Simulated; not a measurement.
Cs2KAsI6: zone-centre modes

Theory: DFT PBE, scalar-relativistic, plane waves, PAW. The runs took a 420 eV cutoff, a Γ-centred 4×4×4 mesh and Gaussian smearing (0.05 eV). No spin polarisation.

Reference structure (relaxed at this level; it needn't be the usual structure):

```
CELL_PARAMETERS angstrom
0.00000 6.28023 6.28023
6.28023 0.00000 6.28023
6.28023 6.28023 0.00000
ATOMIC_POSITIONS crystal
K 0.50000 0.50000 0.50000
Cs 0.75000 0.75000 0.75000
Cs 0.25000 0.25000 0.25000
As 0.00000 0.00000 0.00000
I 0.77045 0.22955 0.22955
I 0.22955 0.22955 0.77045
I 0.22955 0.77045 0.77045
I 0.22955 0.77045 0.22955
I 0.77045 0.22955 0.77045
I 0.77045 0.77045 0.22955
```

Harmonic modes by finite displacements of 0.02 Å, without the LO–TO term.

Question: At this geometry, is the structure stable against these modes?

Answer: No: 3 modes are unstable, the strongest at 22i cm⁻¹.

Question: List the wavenumbers in cm⁻¹.

Answer: 22i, 22i, 22i, 0, 0, 0, 10, 10, 10, 14, 14, 14, 32, 32, 32, 52, 52, 52, 55, 55, 55, 103, 103, 111, 111, 111, 119, 148, 148, 148.

Cost: 1 run of about 3.7 core-minutes, on Intel Xeon Platinum 8488C (Sapphire Rapids) (shared hosts).